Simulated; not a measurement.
Input, command and steps of a relaxation.

```yaml
crystal:
  lattice:
    - [3.9252206602, 0.0, 0.0]
    - [-1.9626103302, 3.3993408073, 0.0]
    - [0.0, 0.0, 2.7608596909]
  atoms:
    - { symbol: Al, position: [0.3333333333, 0.6666666667, 0.5] }
    - { symbol: Al, position: [0.6666666667, 0.3333333333, 0.5] }
    - { symbol: Ni, position: [0.0, 0.0, 0.0] }
basis:
  ecutwfc: 420
kpoints:
  mp_grid: { grid: [6, 6, 6] }
hamiltonian:
  xc: pbe
scf:
  occupations: { method: gaussian, width: 0.1 }
  lower_state_search: "off"
output:
  forces: true
  stress: true
  eigenvalues: true
relax:
  adjacent_minimum: "off"
  f_tol: 0.04
  max_steps: 70
  cell: { stress_tol: 0.4 }
```

```bash
dft run input.yaml --threads 1 --pin off --max-ram 2560MiB --backend cpu --events-out ev --progress --plain --runs-dir out
```

Computed with DFT PBE, scalar-relativistic, plane waves, PAW.

Of 7 frames 6 are shown, positions in Å and forces in eV/Å; the SCF threshold varies from step to step. Steps run on the plane waves of an earlier cell, with a Pulay correction in the pressure. The basis is chosen afresh for the last frame, the zero of the energies, and at times for earlier ones too; energy and pressure step there, also at an unchanged geometry. Here that happened at step 5 (-4 meV/atom, 0.5 GPa); the frames before carry an error of that size.

```xyz
3
Lattice="3.9252 0.0000 0.0000 -1.9626 3.3993 0.0000 0.0000 0.0000 2.7609" Properties=species:S:1:pos:R:3:forces:R:3 pbc="T T T" step=1 free_energy_over_end_meV_per_atom=256.07 pressure_GPa=24.98
Al    0.0000    2.2662    1.3804    0.0000    0.0000    0.0000
Al    1.9626    1.1331    1.3804    0.0000    0.0000    0.0000
Ni    0.0000    0.0000    0.0000    0.0000    0.0000    0.0000
3
Lattice="4.1167 0.0000 0.0000 -2.0584 3.5652 0.0000 0.0000 0.0000 2.6609" Properties=species:S:1:pos:R:3:forces:R:3 pbc="T T T" step=2 free_energy_over_end_meV_per_atom=53.76 pressure_GPa=10.42
Al    0.0000    2.3768    1.3304    0.0000    0.0000    0.0000
Al    2.0584    1.1884    1.3304    0.0000    0.0000    0.0000
Ni    0.0000    0.0000    0.0000    0.0000    0.0000    0.0000
3
Lattice="4.2273 0.0000 0.0000 -2.1136 3.6609 0.0000 0.0000 0.0000 2.6422" Properties=species:S:1:pos:R:3:forces:R:3 pbc="T T T" step=3 free_energy_over_end_meV_per_atom=11.25 pressure_GPa=3.48
Al    0.0000    2.4406    1.3211    0.0000    0.0000    0.0000
Al    2.1136    1.2203    1.3211    0.0000    0.0000    0.0000
Ni    0.0000    0.0000    0.0000    0.0000    0.0000    0.0000
3
Lattice="4.3043 0.0000 0.0000 -2.1521 3.7276 0.0000 0.0000 0.0000 2.6272" Properties=species:S:1:pos:R:3:forces:R:3 pbc="T T T" step=4 free_energy_over_end_meV_per_atom=4.20 pressure_GPa=-0.22
Al    0.0000    2.4851    1.3136    0.0000    0.0000    0.0000
Al    2.1521    1.2425    1.3136    0.0000    0.0000    0.0000
Ni    0.0000    0.0000    0.0000    0.0000    0.0000    0.0000
3
Lattice="4.3043 0.0000 0.0000 -2.1521 3.7276 0.0000 0.0000 0.0000 2.6272" Properties=species:S:1:pos:R:3:forces:R:3 pbc="T T T" step=5 free_energy_over_end_meV_per_atom=0.11 pressure_GPa=0.30
Al    0.0000    2.4851    1.3136    0.0000    0.0000    0.0000
Al    2.1521    1.2425    1.3136    0.0000    0.0000    0.0000
Ni    0.0000    0.0000    0.0000    0.0000    0.0000    0.0000
3
Lattice="4.3136 0.0000 0.0000 -2.1568 3.7357 0.0000 0.0000 0.0000 2.6219" Properties=species:S:1:pos:R:3:forces:R:3 pbc="T T T" step=7 free_energy_over_end_meV_per_atom=0.00 pressure_GPa=0.06
Al    0.0000    2.4905    1.3110    0.0000    0.0000    0.0000
Al    2.1568    1.2452    1.3110    0.0000    0.0000    0.0000
Ni    0.0000    0.0000    0.0000    0.0000    0.0000    0.0000
```

The start puts this composition into another compound's structure type, which needn't suit it. At the end the space group is P6/mmm (tolerance 0.05 Å).

Time: 6.1 s on 1 thread of Intel(R) Xeon(R) 6975P-C (Granite Rapids) (shared host), peak memory 0.37 GiB.

The k mesh is coarse. Spin polarisation was left out, and a magnetic state may lie lower.